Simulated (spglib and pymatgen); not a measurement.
This cell was written in a non-standard basis with a shifted origin.

```
CELL_PARAMETERS angstrom
      0.00000     0.00000    11.48022
      3.34985     0.00000     0.00000
     -1.67492     1.67492    -5.74011
ATOMIC_POSITIONS crystal
  Nb 0.89270 0.42291 0.72287
  Nb 0.14270 0.92291 0.72287
  P  0.47557 0.42291 0.72287
  P  0.72557 0.92291 0.72287
```

Question: Reduce this cell to its standard setting and name the space group.

Answer: Tetragonal, point group 4mm, Pearson symbol tI8; the primitive cell holds 4 atoms. Sites, in one of the equivalent choices of origin:

Space group I4₁md (No. 109); a = b = 3.350 Å, c = 11.480 Å, α = β = γ = 90.00°

```json
[
 {"atom": "Nb", "site": "4a", "symmetry": "2mm.", "x": "0.0000", "y": "0.0000", "z": "0.2499"},
 {"atom": "P", "site": "4a", "symmetry": "2mm.", "x": "0.0000", "y": "0.0000", "z": "0.8327"}
]
```

Structure: Materials Project mp-9339, relaxed with DFT. Worked out with spglib and pymatgen to 0.01 Å.
